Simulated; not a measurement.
One crystal and one scan (frozen-phonon scan) at two levels, PBE (plane waves to 420 eV, PAW, scalar-relativistic) and PBEsol (plane waves to 420 eV, PAW, scalar-relativistic), each from its own relaxed cell and on its own mesh.

The crystal is YN (rock salt); a phonon pattern at X = (0.5, 0.5, 0.0) is frozen into a 4-atom cell, Q being the largest atomic displacement.

The relaxation of YN began in Pnma and ended in this group. YN is run without spin polarisation. YN was relaxed with its symmetry unable to fall. Both scans cover Q from -0.100 to 0.100 Å.

| quantity | run 1 | run 2 |
|---|---|---|
| Lattice constant a (Å) | 4.856 | 4.906 |
| Band gap of the relaxed cell, no spin-orbit coupling (eV) | 0.08 | 0.21 |
| Energy at Q = 0.100 Å (meV/cell) | 194.8 | 176.8 |
| Harmonic wavenumber from the curvature (finite differences) (cm⁻¹ (negative: imaginary)) | 234 | 221 |

Which run is which level?

Run 2 is PBE, run 1 is PBEsol. PBE gives the higher value for: lattice constant a; band gap of the relaxed cell, no spin-orbit coupling. PBE gives the lower value for: energy at Q = 0.100 Å; harmonic wavenumber from the curvature. Both give the same space group of the distorted cell: P4/nmm (No. 129), lowered from Fm-3m.

(For displaced atoms, the force is minus the slope of the energy, and its curvature is a force constant, which sets phonon frequencies.)
